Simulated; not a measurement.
Input file for the program:

Input:
```yaml
crystal:
  lattice:
    - [-2.3349319668, 2.3349319668, 2.3349319668]
    - [2.3349319668, -2.3349319668, 2.3349319668]
    - [2.3349319668, 2.3349319668, -2.3349319668]
  atoms:
    - { symbol: Sr, position: [0.0, 0.0, 0.0] }
kpoints:
  mp_grid: { grid: [12, 12, 12] }
  band_path:
    path:
      - [[0.0, 0.0, 0.0], [0.5, -0.5, 0.5], [0.0, 0.0, 0.5], [0.0, 0.0, 0.0], [0.25, 0.25, 0.25], [0.5, -0.5, 0.5]]  # Γ-H-N-Γ-P-H
      - [[0.25, 0.25, 0.25], [0.0, 0.0, 0.5]]  # P-N
    npoints: 18
basis: { xc_grid: 2 }
hamiltonian:
  xc: pbesol
  pseudopotentials: { paw: { folder: ./paw }, kind: paw }
scf:
  n_extra_bands: 8
  convergence: { dr2_threshold: 0.0000000001 }
  occupations: { method: gaussian, width: 0.1 }
checkpoint: { write: metal.run }
output:
  forces: true
  stress: true
  eigenvalues: true
  cutoff_correction: 700 eV
  dos:
    e_range: [-15.0, 12.0]
    de: 0.05
    nscf_kmesh: { grid: [19, 19, 19] }
    projected: { site_lists: { cell: [Sr] } }
```

Output (shortened):

```
Pseudopotential: Sr, paw, valence charge 10
Functional definition: PBEsol
Crystal: 1 atoms, lattice volume = 50.919 Å³
Basis set: ecut = 420 eV, 959 PW (Γ), exchange–correlation on 60×60×60 points (8 copies of the dense FFT grid, shifted against one another)
Bands: 13, of which v1, the nominal top of the filled ones, is band 5 counted from 1 (4 counted from 0)
Symmetry: 48 space group operations
Space group: Im-3m (ITA 229), of the structure as read, at distance tolerance 3.7e-5 Å
k-points: 72 of 1728
SCF iter   1: F=—  HF=-3492.226965 eV  |F-HF|=—  |Δ(HF+E_count)|=         —  Δρ=4.70e-3  dr2=1.05e-2  ethr=3.10e-3  ⟨swp⟩=7.7  Hψ=7837  notcnv=0  defer=12
preconditioner: auto → Kerker (q_TF=auto, 2.080 Å⁻¹)
SCF iter   2: F=—  HF=-3492.230303 eV  |F-HF|=—  |Δ(HF+E_count)|=   3.34e-3  Δρ=3.01e-3  dr2=4.66e-3  ethr=1.05e-4  ⟨swp⟩=1.4  Hψ=1581  notcnv=0  defer=23
SCF iter   3: F=—  HF=-3492.232171 eV  |F-HF|=—  |Δ(HF+E_count)|=   1.87e-3  Δρ=5.98e-4  dr2=2.24e-4  ethr=4.66e-5  ⟨swp⟩=1.9  Hψ=1021  notcnv=0  defer=23
SCF iter   4: F=—  HF=-3492.232153 eV  |F-HF|=—  |Δ(HF+E_count)|=   1.83e-5  Δρ=1.09e-4  dr2=9.46e-6  ethr=2.24e-6  ⟨swp⟩=1.0  Hψ=776  notcnv=0  defer=23
SCF iter   5: F=—  HF=-3492.232152 eV  |F-HF|=—  |Δ(HF+E_count)|=   1.04e-6  Δρ=2.75e-5  dr2=5.99e-7  ethr=9.46e-8  ⟨swp⟩=2.1  Hψ=988  notcnv=0  defer=23
SCF iter   6: F=—  HF=-3492.232160 eV  |F-HF|=—  |Δ(HF+E_count)|=   8.96e-6  Δρ=7.22e-6  dr2=2.50e-8  ethr=5.99e-9  ⟨swp⟩=2.6  Hψ=1067  notcnv=0  defer=23
SCF iter   7: F=—  HF=-3492.232160 eV  |F-HF|=—  |Δ(HF+E_count)|=   1.24e-9  Δρ=1.32e-6  dr2=4.17e-10  ethr=2.50e-10  ⟨swp⟩=2.8  Hψ=1147  notcnv=0  defer=23
SCF iter   8: F=-3492.232160 eV  HF=-3492.232160 eV  |F-HF|=1.82e-11  |Δ(HF+E_count)|=  3.06e-10  Δρ=2.07e-7  dr2=1.83e-11  ethr=1.00e-12  ⟨swp⟩=11.1  Hψ=4925  notcnv=0
SCF 1 converged in 8 iterations: F = -3492.232160 eV  dr2 = 1.83e-11
NSCF: frozen V_eff on 110 k-points
NSCF: frozen V_eff on 220 k-points
SCF converged after 8 iterations
Free energy (F): -3492.232160 eV
Harris-Foulkes:  -3492.232160 eV  (|F-HF|=1.82e-11)
Internal energy: -3492.226771 eV  (E = F + TS)
E sigma→0 (E₀):  -3492.229466 eV
Entropy (-TS):   -0.005390 eV (-5.390 meV/atom)
Estimated correction to a cutoff of 700 eV: -0.000140 eV
Fermi energy:    5.547753 eV
--- Per-component energies (eV) ---
  E_band       = -129.823423
  E_kinetic    = 229.683679
  E_local      = -769.674251  (includes V_loc(G=0)·N_el)
  E_nonlocal   = 235.235637
  E_hartree    = 185.413200
  E_xc         = -171.745545
  E_vxc        = -152.713807  (∫ρ·V_xc dr)
  E_paw        = -2640.190329  (= ΣΔE_a)
  E_vpaw       = -43.181089  (= ΣTr[D̂ρ^β])
  E_aug_tail   = -0.000015  (compensation charges beyond the density's cutoff)
  E_ewald      = -561.083494
  E_core_change = 0.134348  (= ΣΔE_core)
  E_smearing   = -0.005390  (= −TS)
  E_closure    =  0.000000  (closes the sum)
  Σ components = -3492.232160   (vs F -3492.232160, Δ=0.00e0)
  [band-id]    e_kinetic+e_local+e_nonlocal+2·e_hartree+e_vxc+e_vpaw+e_augmentation_tail = -129.823445   (vs E_band -129.823423, Δ=-2.25e-5)
--- Forces (eV/Å), atoms counted from 1 ---
  atom   1  Sr     0.00000000     0.00000000     0.00000000
  max |Σ_I F_I| component: 0.0 eV/Å
--- Stress (GPa, compression-positive) ---
       -0.000021       0.000000       0.000000
        0.000000      -0.000021       0.000000
        0.000000       0.000000      -0.000021
  P = ⅓ Tr σ =  0.0000 GPa ( 0.000 kbar)
--- Band table (eV; the first three rows and the last of 72) ---
  k-point 0: bands = ["-30.8125", "-12.6940", "-12.6940", "-12.6940", "1.7836", "8.0106", "8.0106", "8.0106", "9.4468", "9.4468", "13.8047", "13.8047", "13.8047"]
  k-point 1: bands = ["-30.8111", "-12.7124", "-12.6999", "-12.6940", "1.9115", "7.8946", "7.9295", "8.1354", "9.2719", "9.4375", "13.9457", "14.0797", "14.2171"]
  k-point 2: bands = ["-30.8070", "-12.7621", "-12.7159", "-12.6941", "2.2812", "7.5846", "7.6128", "8.5046", "9.1059", "9.4374", "14.1420", "14.8170", "14.8318"]
  k-point 71: bands = ["-30.7735", "-12.8807", "-12.8807", "-12.8807", "5.3195", "5.3195", "9.4430", "9.4430", "9.4430", "10.8955", "10.8955", "10.8955", "12.5976"]
```

Cost: about 19 core-seconds (a rough figure) on shared cores.

This is a known high-temperature phase of the composition, computed here at zero pressure and temperature. Symmetry was held in the PBEsol relaxation; its stability against distortions is not shown here. Spin–orbit coupling is left out wherever it is not named.

Potentials: the earlier of the program's two PAW sets. The files were generated under PBE; for other functionals the program regenerates the frozen cores, and for LDA and PBEsol the local potential too.

The program is a plane-wave DFT code.
